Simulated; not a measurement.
**Is this Ga₄O stable against decomposition?**

Method: DFT PBE, scalar-relativistic, plane waves, PAW. All cells share a 420 eV cutoff and Γ-centred k meshes spaced at most about 0.3 Å⁻¹ (about 0.25 or finer for metals, 2π included). No spin polarisation.

Energies over the elements count from the elements' standard structures at the same level (O₂ as a molecule), with no fitted energy shifts.

Temperature and zero-point effects are left out.

The competitors are the elements and 2 reference phases of this chemical system (from databases or known types: Ga2O, Ga2O3), relaxed at the same level; other known phases may be missing.

The candidate was reached from: random cell.

```cif
data_structure
_symmetry_space_group_name_H-M 'P 1'
_symmetry_Int_Tables_number 1
_cell_length_a 4.4623
_cell_length_b 4.4623
_cell_length_c 4.4623
_cell_angle_alpha 90.000
_cell_angle_beta 90.000
_cell_angle_gamma 90.000
_cell_volume 88.85
loop_
_atom_site_label
_atom_site_type_symbol
_atom_site_fract_x
_atom_site_fract_y
_atom_site_fract_z
_atom_site_occupancy
Ga1 Ga 0.00000 0.50000 0.50000 1
Ga2 Ga 0.50000 0.00000 0.50000 1
Ga3 Ga 0.50000 0.50000 0.00000 1
Ga4 Ga 0.00000 0.00000 0.00000 1
O1 O 0.50000 0.50000 0.50000 1
```

Q: Into what would it decompose?

A: Its formation energy is -0.129 eV/atom. The lowest competing mixture at this composition is this:

```json
{"phase": "Ga", "space group": "-", "source": "element", "share of atoms": "0.6667", "ΔE_f (eV/atom)": "-0.0013"}
{"phase": "Ga2O3", "space group": "C2/m (No. 12)", "source": "Materials Project", "share of atoms": "0.3333", "ΔE_f (eV/atom)": "-1.823"}
```

The lowest database cell of Ga (-0.0013) lies slightly below the reference, hence the non-zero entry.

The mixture lies at -0.608 eV/atom, and the candidate lies 0.48 eV/atom above it. The candidate matches no cell in the subsets of the Crystallography Open Database and the Materials Project at hand. A phase this far over the hull is unlikely to be made.
